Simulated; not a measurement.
Name crystals whose computed values (PBEsol in a plane-wave PAW code) fall in these windows: B₀ by P(V) fit (GPa) 350 to 450; highest Γ mode, no LO–TO term (cm⁻¹) 150 to 210.



```json
[
 {"crystal": "Re, P-6m2 (Pearson symbol hP8)", "B₀ by P(V) fit (GPa)": "391", "highest Γ mode, no LO–TO term (cm⁻¹)": "179"},
 {"crystal": "MoN, rock salt", "B₀ by P(V) fit (GPa)": "359", "highest Γ mode, no LO–TO term (cm⁻¹)": "192"},
 {"crystal": "VIr3, Cu3Au type", "B₀ by P(V) fit (GPa)": "353", "highest Γ mode, no LO–TO term (cm⁻¹)": "184"},
 {"crystal": "Re, dhcp (α-La type)", "B₀ by P(V) fit (GPa)": "391", "highest Γ mode, no LO–TO term (cm⁻¹)": "178"},
 {"crystal": "IrW, L1₀ or tetragonal B2", "B₀ by P(V) fit (GPa)": "363", "highest Γ mode, no LO–TO term (cm⁻¹)": "157"}
]
```
Others may fit too.

Built on a structure type that need not be the filed one of that space group: MoN, rock salt. Typed or built starts, not in the databases checked: Re, P-6m2 (Pearson symbol hP8); IrW, L1₀ or tetragonal B2. Not the usual ambient phase: Re, P-6m2 (Pearson symbol hP8); Re, dhcp (α-La type). Standing as an ambient phase not checked: MoN, rock salt; VIr3, Cu3Au type. Began spin-polarised and lost the moments: MoN, rock salt. Unstable at this level: MoN, rock salt. All cells were relaxed under the symmetry of their starts (and spin orders); stability against distortions was not tested throughout. Rows with no word on spin ran without spin polarisation. Scalar-relativistic: spin–orbit coupling is off unless named, which matters more the heavier the elements.

Potentials: the later of the program's two PAW sets.
